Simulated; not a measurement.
Calculated with an electronic-structure code: CuBiIrCl₂, single run

The input file (plane waves):

```yaml
crystal:
  lattice:
    - [3.885349, 0.0, 0.0]
    - [1.942675, -6.258261, 0.0]
    - [0.0, 0.0, -8.41581]
  atoms:
    - { symbol: Bi, position: [0.2997, 0.4006, 0.75] }
    - { symbol: Bi, position: [0.7003, 0.5994, 0.25] }
    - { symbol: Cl, position: [0.35239, 0.29522, 0.43825] }
    - { symbol: Cl, position: [0.64761, 0.70478, 0.93825] }
    - { symbol: Cl, position: [0.64761, 0.70478, 0.56175] }
    - { symbol: Cl, position: [0.35239, 0.29522, 0.06175] }
    - { symbol: Cu, position: [0.0, 0.0, 0.5] }
    - { symbol: Cu, position: [0.0, 0.0, 0.0] }
    - { symbol: Ir, position: [0.93727, 0.12546, 0.75] }
    - { symbol: Ir, position: [0.06273, 0.87454, 0.25] }
  symmetry: { tolerance: 0.0003 }
kpoints:
  mp_grid: { grid: [5, 5, 2], shift: [0, 0, 0] }
magnetization:
  spin_polarized: false
scf:
  occupations: { method: gaussian, width: 0.1026 }
  max_iter: 75
hamiltonian:
  pseudopotentials: { kind: paw }
  xc: pbe
basis:
  ecutwfc: 420
output:
  forces: true
  stress: true
  eigenvalues: true
total_charge: -4
```

Run with:

```bash
dft run input.yaml --threads 1 --pin off --max-ram 2560MiB --backend cpu --events-out ev --progress --plain --runs-dir out
```

Origin of the cell: a known structure type with other elements, at an estimated volume, so it need not be a known compound.

Output (shortened):

```
Pseudopotentials: kind: paw
Pseudopotential: Bi, paw, valence charge 15, recommended cutoff 420 eV (normal), Bi.paw
Pseudopotential: Cl, paw, valence charge 7, recommended cutoff 420 eV (normal), Cl.paw
Pseudopotential: Cu, paw, valence charge 19, recommended cutoff 420 eV (normal), Cu.paw
Pseudopotential: Ir, paw, valence charge 17, recommended cutoff 420 eV (normal), Ir.paw
Functional definition: PBE
  exchange = pbe_x(kappa = kappa, mu = beta*pi^2/3)
  correlation = pbe_c(beta = beta)
Crystal: 10 atoms, lattice volume = 204.635 Å³
Basis set: ecut = 420 eV, 3979 PW (Γ), exchange–correlation on 54×90×120 points (8 copies of the dense FFT grid, shifted against one another)
Bands: 81, of which v1, the nominal top of the filled ones, is band 67 counted from 1 (66 counted from 0)
Symmetry: 8 space group operations
[… 10 lines left out …]
Initial density: superposition of atomic densities (neutral atoms scaled as one to the charged cell's electrons: chi_scale 0, normalization atom), corrected by the library's trained network
Functional: x = pbe(κ = 0.804, μ = 0.219515), c = pbe(β = 0.066725)
SCF iter   1: F=—  HF=-66256.177933 eV  Δρ=8.58e-1  dr2=1.42e3
SCF iter   2: F=—  HF=-66186.420054 eV  Δρ=1.75e-1  dr2=7.17e1  defer=118
SCF iter   3: F=—  HF=-66182.896827 eV  Δρ=3.91e-2  dr2=5.40e0  defer=122
SCF iter   4: F=—  HF=-66182.806347 eV  Δρ=2.47e-2  dr2=2.19e0  defer=126
[… 5 lines left out …]
SCF iter  10: F=—  HF=-66182.622811 eV  Δρ=1.94e-4  dr2=6.06e-5  defer=72
SCF iter  11: F=—  HF=-66182.622471 eV  Δρ=2.39e-5  dr2=2.25e-6  defer=121
SCF iter  12: F=—  HF=-66182.622471 eV  Δρ=8.99e-6  dr2=3.81e-7  defer=121
SCF iter  13: F=-66182.622471 eV  HF=-66182.622471 eV  Δρ=2.62e-6  dr2=2.82e-8
SCF 1 converged in 13 iterations: F = -66182.622471 eV  dr2 = 2.82e-8
SCF converged after 13 iterations
Free energy (F): -66182.622471 eV
Harris-Foulkes:  -66182.622471 eV  (|F-HF|=6.61e-9)
Internal energy: -66182.592946 eV  (E = F + TS)
E sigma→0 (E₀):  -66182.607708 eV
Entropy (-TS):   -0.029525 eV (-2.952 meV/atom)
[… 23 lines left out …]
  atom   6  Cl     0.000000    -0.025299    -0.801763
  atom   7  Cu     0.000000     0.000000     0.000000
  atom   8  Cu     0.000000     0.000000     0.000000
  atom   9  Ir     0.000000    -1.618518     0.000000
  atom  10  Ir    -0.000000     1.618518    -0.000000
  max |Σ_I F_I| component: 3.33e-16 eV/Å
--- Stress (GPa, compression-positive) ---
        9.105684      -0.000000      -0.000000
       -0.000000      11.082838      -0.000000
       -0.000000      -0.000000      29.247423
  P = ⅓ Tr σ = 16.4786 GPa (164.786 kbar)
```

Task: Why shouldn't this run be trusted?

Result: It holds a charge that the system can't hold: `total_charge` typed as -4. Self-consistency was reached. Its numbers aren't properties of the system.

It ran for 25 s on 1 thread of Intel(R) Xeon(R) Platinum 8375C CPU @ 2.90GHz (Ice Lake), on a shared host, peak memory 0.66 GiB, from the program's own first density.
